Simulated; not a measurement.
Ga₂PN, first-principles data

Ga2PN:
Space group P3m1 (No. 156); a = 3.503 Å, b = 3.503 Å, c = 5.844 Å, α = 90.00°, β = 90.00°, γ = 120.00°

```tsv
atom	site	symmetry	x	y	z
Ga	1a	3m.	0.0000	0.0000	0.4664
Ga	1c	3m.	0.6667	0.3333	0.0397
P	1a	3m.	0.0000	0.0000	0.8696
N	1c	3m.	0.6667	0.3333	0.3743
```

Space group P3m1 (No. 156); conventional cell a = b = 3.5031 Å, c = 5.8436 Å, α = β = 90.00°, γ = 120.00°.

Method: PBEsol (plane waves, PAW). The cell and atoms are relaxed at this level. Other levels are named where they apply.

Cell and energy:

| Quantity | Result |
|---|---|
| Volume per atom | 15.53 Å³ |
| Density | 4.93 g/cm³ |
| Formation energy from the elements (no fitted shifts) | -0.22 eV/atom |

Electronic structure:

| Property | Result |
|---|---|
| Electronic character | metallic (no gap) |
| Density of states at the Fermi level | 0.09 states/eV per atom (mean over ±0.08 eV) |
| Gap with spin–orbit coupling | none (metallic) |

Mechanics:

| Item | Result |
|---|---|
| Bulk modulus (Birch–Murnaghan fit) | 111 GPa |
| Pressure derivative B′ | 4.4 |

Phonons:

| Quantity | Value |
|---|---|
| Highest zone-centre frequency | 563 cm⁻¹ |
| Zone-centre stability | no imaginary mode at Γ |

The start of the workflow was typed in or built on a structure type; neither database checked (COD, Materials Project) lists it. Whether it is the stable phase at ambient conditions was not checked. The PBEsol relaxation kept the symmetry of its start. As this level gives no gap, phonon frequencies hold no LO–TO term and depend on the k-mesh and smearing (Fermi–Dirac, 0.1 eV here). The references are the lowest solids computed at this level, not always the standard phases (solids in place of the gases). Scalar-relativistic: spin–orbit coupling is off unless named, which matters more the heavier the elements.

Potentials: the earlier of the program's two PAW sets. The files were generated under PBE; for other functionals the program regenerates the frozen cores, and for LDA and PBEsol the local potential too.
